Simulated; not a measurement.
Q: P (simple cubic, space group No. 221) is relaxed with r²SCAN (plane waves, PAW). What lattice parameters of the conventional cell result?

A: a = 2.433 Å.

Q: Is it a metal or does it have a gap at this level?

A: No gap at this level.

Space group Pm-3m (simple cubic). This is a known high-pressure phase of the composition, computed here at zero pressure and temperature. Symmetry was held in the r²SCAN relaxation; phonons on a q-mesh show no instability.

Potentials: the later of the program's two PAW sets.
